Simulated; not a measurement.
BeS:
```cif
data_BeS
_chemical_formula_sum 'S1 Be1'
_space_group_name_H-M_alt 'P 1'
_space_group_IT_number 1
_cell_length_a 3.24530
_cell_length_b 3.24530
_cell_length_c 3.24530
_cell_angle_alpha 60.000
_cell_angle_beta 60.000
_cell_angle_gamma 60.000
loop_
_space_group_symop_operation_xyz
  'x, y, z'
loop_
_atom_site_label
_atom_site_type_symbol
_atom_site_fract_x
_atom_site_fract_y
_atom_site_fract_z
_atom_site_occupancy
S1 S 0.00000 0.00000 0.00000 1
Be1 Be 0.50000 0.50000 0.50000 1
```

Relaxed with PBEsol. 

Q: HSE06 on this cell (PAW) gives a gap of 1.75 eV. What does PBEsol give?

A: 0.94 eV.

Cost on shared cores: the PBEsol run (SCF on a 10×10×10 mesh, then bands and DOS) very roughly 5 core-seconds, the HSE06 run (SCF on 8×8×8, then a few points) around 40 core-seconds (rough); the tasks are unlike.

Space group Fm-3m (rock salt). The start of the workflow was typed in or built on a structure type; neither database checked (COD, Materials Project) lists it. COD files the formula under space group No. 216, so this cell is another polymorph or a model. Its standing as an ambient phase is unchecked. The PBEsol relaxation kept the symmetry of its start. At this level the phase is dynamically unstable (imaginary phonons).

Potentials: the earlier of the program's two PAW sets. The files were generated under PBE; for other functionals the program regenerates the frozen cores, and for LDA and PBEsol the local potential too.

The program is a plane-wave DFT code.
